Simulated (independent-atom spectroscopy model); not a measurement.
Angle-resolved photoemission from 2.3 nm IrO₂ on Si

Model calculation of the angle-resolved photoelectron peak ratio of a uniform film on a substrate, with effective attenuation lengths from TPP-2M inelastic mean free paths (nominal band gaps) corrected for elastic scattering by the single-scattering albedo, Dirac-Hartree-Slater cross sections, magic-angle geometry in the dipole approximation. Angles are from the surface normal. Film IrO₂ (11.05 g/cm³) on Si (2.33 g/cm³), photon energy 5414.7 eV, peaks Ir 3d5/2 (film) and Si 1s (substrate).

Attenuation lengths: 3.24 nm for the film peak in the film, 3.40 nm for the substrate peak in the film and 6.42 nm in the substrate.

The ratio is R = R∞·[1 − exp(−d/(L_f cos θ))]/exp(−d/(L_s cos θ)), with L_f and L_s the first two lengths and R∞ = 1.363 the ratio of the bulk signals, which holds the third.

| emission angle (°) | film/substrate ratio |
| --- | --- |
| 0 | 1.36 |
| 10 | 1.39 |
| 20 | 1.48 |
| 30 | 1.67 |
| 40 | 1.99 |
| 45 | 2.25 |
| 50 | 2.61 |
| 55 | 3.14 |
